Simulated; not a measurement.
Ba:
```
CELL_PARAMETERS angstrom
      0.00000     3.54582     3.55014
      2.51361     0.00000     3.55014
      2.51361     3.54582     0.00000
ATOMIC_POSITIONS crystal
  Ba 0.50000 0.50000 0.50000
```

Relaxed with PBE. Special points in fractions of this cell's reciprocal vectors: Γ (0.000, 0.000, 0.000); Y (0.500, 0.000, 0.500); C0 (0.500, 0.250, 0.750); A0 (0.500, 0.750, 0.250); Z (0.500, 0.500, 0.000); B0 (0.998, 0.500, 0.498); D0 (0.002, 0.500, 0.502); T (0.000, 0.500, 0.500); G0 (0.002, 0.502, 0.500); H0 (0.998, 0.498, 0.500); L (0.500, 0.500, 0.500).

Q: List the band energies nearest the Fermi level at these points for PBE (plane waves, PAW).

A: In eV from the Fermi level; about four levels below and three above (degenerate sets whole), none deeper than 8.9 eV; points with the same levels are listed once.

| k | below | above |
|---|---|---|
| Γ | -2.73 | 1.83 1.84 1.85 |
| Y | -0.87 | 0.70 1.23 3.21 |
| C0 | – | 0.52 0.53 0.53 |
| Z | -0.88 | 0.70 1.23 3.21 |
| B0 | -0.53 -0.53 | 4.00 4.02 4.02 |
| L | -0.88 | 0.71 1.22 3.20 |

Space group Fmmm (nearly bcc (W type)). The cell lies within 0.08 Å of space group Im-3m (bcc (W type)), so the lower symmetry may be a remainder of the relaxation. The cell was relaxed with PBE under the symmetry of its start. Point labels follow this face-centred orthorhombic cell, not the bcc one. Spin–orbit coupling is left out wherever it is not named.

Potentials: the later of the program's two PAW sets.
